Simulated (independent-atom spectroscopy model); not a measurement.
Simulated characterisation of PrRhC₂

Density 7.476 g/cm³ (from a DFT-relaxed cell); formula mass 268 g/mol; mass fractions Pr 52.6 %, Rh 38.4 %, C 9.0 %.

**Photoelectron survey.** Simulated survey. Each area is atoms × Dirac-Hartree-Slater cross section × dipole angular factor (unpolarised light) × TPP-2M mean free path, with flat transmission and tabulated elemental binding energies, so there are no chemical shifts. The TPP-2M gap parameter is set to 0, which shortens the paths if the solid is an insulator. Listed are full shells bound by more than 14 eV, with kinetic energy above 150 eV and area above 1 % of the strongest (a doublet is listed only if both partners pass the cuts on binding and kinetic energy, and then whole if its stronger partner passes 1 %); Auger lines and the 2s levels of N, O and F are left out, and shallow levels are bands in real solids.

Conditions: photon energy 1486.7 eV, 60° between source and analyser.

| binding energy (eV) | assignment | relative intensity |
| --- | --- | --- |
| 22.3 | Pr 5p | 4.5 |
| 37.4 | Pr 5s | 1.6 |
| 47.3 | Rh 4p3/2 | 7.4 |
| 50.5 | Rh 4p1/2 | 3.8 |
| 81.4 | Rh 4s | 3.6 |
| 115.1 | Pr 4d | 45.3 |
| 217.6 | Pr 4p3/2 | 18.5 |
| 236.3 | Pr 4p1/2 | 8.8 |
| 284.2 | C 1s | 11.3 |
| 304.5 | Pr 4s | 7.3 |
| 307.2 | Rh 3d5/2 | 44.0 |
| 311.9 | Rh 3d3/2 | 30.3 |
| 496.5 | Rh 3p3/2 | 35.0 |
| 521.3 | Rh 3p1/2 | 17.3 |
| 628.1 | Rh 3s | 12.2 |
| 928.8 | Pr 3d5/2 | 100.0 |
| 948.3 | Pr 3d3/2 | 67.1 |

**X-ray fluorescence.** Simulated primary fluorescence of a thick homogeneous sample (Sherman equation, xraylib cascade cross sections); no secondary enhancement or detector response. Only a fixed set of main lines is modelled (Kα, Kβ; from Sc Lℓ, Lη, Lα, Lβ1-4,6,15, Lγ1-3; from Gd Mα and Mβ, which are rough), and Siegbahn partners within 80 eV are merged at their weighted mean. Lines under 1 keV or 0.3 % are left out.

Conditions: 17.479 keV photons, incidence 45°, take-off 45° from the surface.

```
energy (keV)  assignment  relative intensity  depth (μm)
       2.696    Rh Lα1,2                 7.7        0.97
       2.834      Rh Lβ1                 3.0         1.1
       2.906    Rh Lβ3,4                 1.8         1.1
       3.001   Rh Lβ2,15                0.66         1.2
       4.453       Pr Lℓ                 3.0         1.6
       4.929       Pr Lη                 1.5         2.1
       5.031    Pr Lα1,2               100.0         2.2
       5.489      Pr Lβ1                72.4         2.7
       5.497      Pr Lβ4                14.7         2.7
       5.593      Pr Lβ3                23.2         2.8
       5.660      Pr Lβ6                 1.2         2.8
       5.851   Pr Lβ2,15                23.3         3.1
       6.327      Pr Lγ1                10.6         2.3
       6.610    Pr Lγ2,3                 6.9         2.1
```

The depth is the 1/e sampling depth of each line in this geometry.

**Electron-excited X-ray lines.** Calculated thin-foil intensities (RBEB ionisation, xraylib yields and rates) for an ideal detector. Only a fixed set of main lines is modelled (Kα, Kβ; from Sc Lℓ, Lη, Lα, Lβ1-4,6,15, Lγ1-3; from Gd Mα and Mβ, which are rough), and Siegbahn partners within 80 eV are merged at their weighted mean. Lines under 0.5 % are left out.

Conditions: 60 keV beam, spectrum up to 40 keV.

Peaks as energy (keV) (assignment, relative intensity): 0.277 (C Kα1,2, 85.4), 2.377 (Rh Lℓ, 3.7), 2.519 (Rh Lη, 1.1), 2.696 (Rh Lα1,2, 100.0), 2.834 (Rh Lβ1, 36.2), 2.906 (Rh Lβ3,4, 8.3), 2.923 (Rh Lβ6, 0.69), 3.001 (Rh Lβ2,15, 6.7), 3.144 (Rh Lγ1, 2.5), 3.364 (Rh Lγ2,3, 1.4), 4.453 (Pr Lℓ, 3.1), 4.929 (Pr Lη, 0.95), 5.031 (Pr Lα1,2, 79.7), 5.489 (Pr Lβ1, 34.6), 5.497 (Pr Lβ4, 5.2), 5.593 (Pr Lβ3, 7.8), 5.660 (Pr Lβ6, 0.72), 5.851 (Pr Lβ2,15, 13.0), 6.327 (Pr Lγ1, 5.8), 6.610 (Pr Lγ2,3, 3.1), 20.074 (Rh Kα2, 6.7), 20.216 (Rh Kα1, 12.7), 22.715 (Rh Kβ1,3, 3.4), 23.172 (Rh Kβ2, 0.56), 35.550 (Pr Kα2, 1.1), 36.026 (Pr Kα1, 2.0).
